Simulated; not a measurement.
Unnamed-code input:

Unnamed-code input:
```yaml
crystal:
  lattice:
    - [1.7634199715, -6.7569938917, 0.0]
    - [1.7634199715, 6.7569938917, 0.0]
    - [0.0, 0.0, 3.5652196131]
  atoms:
    - { symbol: Si, position: [0.9416326473, 0.0583673527, 0.75] }
    - { symbol: Si, position: [0.0583673527, 0.9416326473, 0.25] }
    - { symbol: Si, position: [0.250240085, 0.749759915, 0.75] }
    - { symbol: Si, position: [0.749759915, 0.250240085, 0.25] }
    - { symbol: Ti, position: [0.6031580676, 0.3968419324, 0.75] }
    - { symbol: Ti, position: [0.3968419324, 0.6031580676, 0.25] }
kpoints:
  mp_grid: { grid: [12, 12, 12] }
  band_path:
    path:
      - [[0.0, 0.0, 0.0], [-0.5, 0.5, 0.0], [-0.2670272482, 0.7329727518, 0.0]]  # Γ-Y-C_0
      - [[0.2670272482, 0.2670272482, 0.0], [0.0, 0.0, 0.0], [0.0, 0.0, 0.5], [0.2670272482, 0.2670272482, 0.5]]  # Σ_0-Γ-Z-A_0
      - [[-0.2670272482, 0.7329727518, 0.5], [-0.5, 0.5, 0.5], [-0.5, 0.5, 0.0]]  # E_0-T-Y
      - [[0.0, 0.0, 0.0], [0.0, 0.5, 0.0], [0.0, 0.5, 0.5], [0.0, 0.0, 0.5], [-0.5, 0.5, 0.5]]  # Γ-S-R-Z-T
    npoints: 10
hamiltonian:
  xc: r2scan
  pseudopotentials: { kind: paw }
scf:
  n_extra_bands: 12
  convergence: { dr2_threshold: 0.0000000001 }
  occupations: { method: gaussian, width: 0.05 }
checkpoint: { write: metal.run }
output:
  forces: true
  stress: true
  eigenvalues: true
  cutoff_correction: 700 eV
  dos:
    e_range: [-15.0, 12.0]
    de: 0.05
    nscf_kmesh: { grid: [18, 18, 17] }
    projected: { site_lists: { cell: [Si, Ti] } }
```

Output (shortened):

```
Pseudopotentials: kind: paw
Pseudopotential: Si, paw, valence charge 4
Pseudopotential: Ti, paw, valence charge 12
Functional definition: r2SCAN
Crystal: 6 atoms, lattice volume = 84.962 Å³
Basis set: ecut = 500 eV, 2175 PW (Γ), exchange–correlation on 216×216×108 points (64 copies of the dense FFT grid, shifted against one another)
Bands: 32, of which v1, the nominal top of the filled ones, is band 20 counted from 1 (19 counted from 0)
Symmetry: 8 space group operations
Space group: Cmcm (ITA 63), of the structure as read, at distance tolerance 4.4e-5 Å
k-points: 301 of 1728
PAW frozen core: Si, regenerated for the run's functional
PAW frozen core: Ti, regenerated for the run's functional
Initial wavefunctions: pseudopotential atomic-orbital guess
Eigensolver: davidson
Functional: x = r2scan, c = r2scan; τ floored in thin density (d = 2e-4 eV/Å³)
SCF iter   1: F=—  HF=-7568.182959 eV  |F-HF|=—  |Δ(HF+E_count)|=         —  Δρ=8.77e-3  dr2=4.62e-2  dr2_τ=5.63e-2  ethr=1.77e-3  ⟨swp⟩=5.6  Hψ=45963  notcnv=0  defer=91
all-band conjugate gradients solve this SCF's bands
preconditioner: auto → Kerker (q_TF=auto, 2.406 Å⁻¹)
SCF iter   2: F=—  HF=-7568.319993 eV  |F-HF|=—  |Δ(HF+E_count)|=   1.37e-1  Δρ=4.31e-3  dr2=1.38e-2  dr2_τ=7.83e-4  ethr=1.16e-4  ⟨swp⟩=2.1  Hψ=19638  notcnv=0  defer=1483
SCF iter   3: F=—  HF=-7568.321154 eV  |F-HF|=—  |Δ(HF+E_count)|=   1.16e-3  Δρ=2.49e-3  dr2=4.41e-3  dr2_τ=6.98e-5  ethr=3.46e-5  ⟨swp⟩=1.0  Hψ=8149  notcnv=0  defer=1483
SCF iter   4: F=—  HF=-7568.321583 eV  |F-HF|=—  |Δ(HF+E_count)|=   4.28e-4  Δρ=2.42e-4  dr2=4.19e-5  dr2_τ=1.37e-6  ethr=1.10e-5  ⟨swp⟩=2.1  Hψ=11640  notcnv=0  defer=1483
SCF iter   5: F=—  HF=-7568.321600 eV  |F-HF|=—  |Δ(HF+E_count)|=   1.70e-5  Δρ=5.14e-5  dr2=2.39e-6  dr2_τ=8.07e-8  ethr=1.05e-7  ⟨swp⟩=2.3  Hψ=12932  notcnv=0  defer=1483
SCF iter   6: F=—  HF=-7568.321557 eV  |F-HF|=—  |Δ(HF+E_count)|=   4.26e-5  Δρ=1.17e-5  dr2=1.39e-7  dr2_τ=3.31e-9  ethr=5.97e-9  ⟨swp⟩=2.0  Hψ=11577  notcnv=0  defer=1483
SCF iter   7: F=—  HF=-7568.321557 eV  |F-HF|=—  |Δ(HF+E_count)|=   6.31e-8  Δρ=3.00e-6  dr2=7.01e-9  dr2_τ=4.23e-10  ethr=3.47e-10  ⟨swp⟩=2.0  Hψ=11762  notcnv=0  defer=1483
SCF iter   8: F=—  HF=-7568.321557 eV  |F-HF|=—  |Δ(HF+E_count)|=   2.77e-9  Δρ=8.09e-7  dr2=8.85e-10  dr2_τ=1.47e-11  ethr=1.75e-11  ⟨swp⟩=2.1  Hψ=13069  notcnv=0  defer=1483
SCF iter   9: F=-7568.321557 eV  HF=-7568.321557 eV  |F-HF|=2.73e-12  |Δ(HF+E_count)|=  1.82e-10  Δρ=1.66e-7  dr2=2.84e-11  dr2_τ=1.35e-12  ethr=1.00e-12  ⟨swp⟩=8.1  Hψ=44507  notcnv=0
SCF 1 converged in 9 iterations: F = -7568.321557 eV  dr2 = 2.84e-11
NSCF: frozen V_eff on 114 k-points
NSCF: frozen V_eff on 819 k-points
SCF converged after 9 iterations
Free energy (F): -7568.321557 eV
Harris-Foulkes:  -7568.321557 eV  (|F-HF|=2.73e-12)
Internal energy: -7568.319681 eV  (E = F + TS)
E sigma→0 (E₀):  -7568.320619 eV
Entropy (-TS):   -0.001876 eV (-0.313 meV/atom)
Estimated correction to a cutoff of 700 eV: -0.007083 eV
Fermi energy:    13.032723 eV
--- Per-component energies (eV) ---
  E_band       = -254.379258
  E_kinetic    = 721.472176
  E_local      = -2059.245462  (includes V_loc(G=0)·N_el)
  E_nonlocal   = 113.416953
  E_hartree    = 895.812452
  E_xc         = -399.381816
  E_vxc        = -476.464461  (∫ρ·V_xc dr)
  E_paw        = -4192.413709  (= ΣΔE_a)
  E_vpaw       = -372.087933  (= ΣTr[D̂ρ^β])
  E_aug_tail   = 0.000218  (compensation charges beyond the density's cutoff)
  E_vtau       = 26.904187  (kinetic-family band-sum trace: ∫τ·v_τ [+ j·A + Jᵃ·Aᵃ] dr)
  E_ewald      = -2647.167846
  E_core_change = -0.812646  (= ΣΔE_core)
  E_smearing   = -0.001876  (= −TS)
  E_closure    = 0.000000  (closes the sum)
  Σ components = -7568.321557   (vs F -7568.321557, Δ=0.00e0)
  [band-id]    e_kinetic+e_local+e_nonlocal+2·e_hartree+e_vxc+e_vpaw+e_augmentation_tail+e_vtau = -254.379419   (vs E_band -254.379258, Δ=-1.61e-4)
--- Forces (eV/Å), atoms counted from 1 ---
  atom   1  Si     0.00000000    -0.00065902     0.00000000
  atom   2  Si     0.00000000     0.00065902     0.00000000
  atom   3  Si     0.00000000    -0.00009233     0.00000000
  atom   4  Si     0.00000000     0.00009233     0.00000000
  atom   5  Ti     0.00000000    -0.00053089     0.00000000
  atom   6  Ti     0.00000000     0.00053089     0.00000000
  max |Σ_I F_I| component: 1.39e-17 eV/Å
--- Stress (GPa, compression-positive) ---
        0.004926       0.000000       0.000000
        0.000000       0.000447       0.000000
        0.000000       0.000000      -0.004705
  P = ⅓ Tr σ = 0.0002 GPa (0.002 kbar)
  The stress holds the Pulay correction. Without it, at fixed plane waves, as pw.x and ABINIT print it: P = -0.0387 GPa
  The stress includes an estimate of the error left by incomplete SCF convergence (largest component 0.0001 GPa).
--- Band table (eV; the first three rows and the last of 301) ---
  k-point 0: bands = ["-46.1909", "-46.1811", "-21.4977", "-21.4471", "-21.4413", "-21.4331", "-21.4137", "-21.4051", "-0.8328", "1.5279", "3.9506", "9.5234", "9.6961", "9.8909", "10.2232", "10.3563", "10.7633", "10.8092", "10.8479", "13.5092", "13.8891", "13.9421", "13.9921", "14.4271", "14.5850", "15.2392", "15.7113", "16.1854", "16.3649", "17.2150", "17.3222", "17.9883"]
  k-point 1: bands = ["-46.1904", "-46.1810", "-21.4964", "-21.4469", "-21.4464", "-21.4329", "-21.4179", "-21.4046", "-0.7454", "1.6015", "4.0306", "8.4556", "9.4038", "9.9405", "10.3362", "10.7419", "10.7571", "10.8254", "11.0869", "13.3196", "13.6513", "13.8602", "14.2371", "14.7509", "14.8377", "15.2898", "15.3856", "16.2979", "16.4908", "17.2882", "17.4372", "18.2408"]
  k-point 2: bands = ["-46.1892", "-46.1807", "-21.4934", "-21.4610", "-21.4446", "-21.4325", "-21.4287", "-21.4047", "-0.4850", "1.8217", "4.2541", "7.1681", "8.3648", "10.0797", "10.1690", "10.7335", "10.9027", "10.9776", "11.8220", "12.9363", "13.3894", "13.6003", "14.6747", "14.8549", "15.2239", "15.3076", "15.3566", "16.4970", "16.8214", "17.3862", "18.0442", "18.7744"]
  k-point 300: bands = ["-46.1820", "-46.1820", "-21.5121", "-21.5121", "-21.4338", "-21.4338", "-21.4266", "-21.4266", "2.5934", "2.5934", "3.2025", "3.2025", "9.2042", "9.2042", "9.4376", "9.4376", "10.8318", "10.8318", "12.0894", "12.0894", "13.6155", "13.6155", "14.9152", "14.9152", "15.6850", "15.6850", "15.7609", "15.7609", "17.3898", "17.3898", "18.5577", "18.5577"]
  band table: 32 of 32 bands, residual norms ≤ 1.0e-3 eV
```

Cost: roughly 7 core-minutes on shared cores.

The r²SCAN relaxation kept the symmetry of its start. No spin polarisation was allowed.

Potentials: the later of the program's two PAW sets.

The unnamed code is a plane-wave DFT program.
